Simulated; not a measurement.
Consider the following.

VC (rock salt, Fm-3m), a = b = c = 4.117 Å, α = β = γ = 90.00°; the cell used has 2 atoms.

This is the PBEsol-relaxed structure.

**Question.** All from the unnamed program at the PBEsol level (PAW), unless another level is named. Predict the electronic character.

**Answer.** metallic (no gap).

**Question.** Predict the density of states at the Fermi level.

**Answer.** 0.54 states/eV per atom (mean over ±0.08 eV).

**Question.** What about the formation energy from the elements (no fitted shifts)?

**Answer.** -0.52 eV/atom.

The PBEsol relaxation kept the symmetry of its start; of distortions, only those at the zone centre were tested. The workflow began spin-polarised and lost its moments. The references are the lowest solids computed at this level, not always the standard phases.

Potentials: the later of the program's two PAW sets.
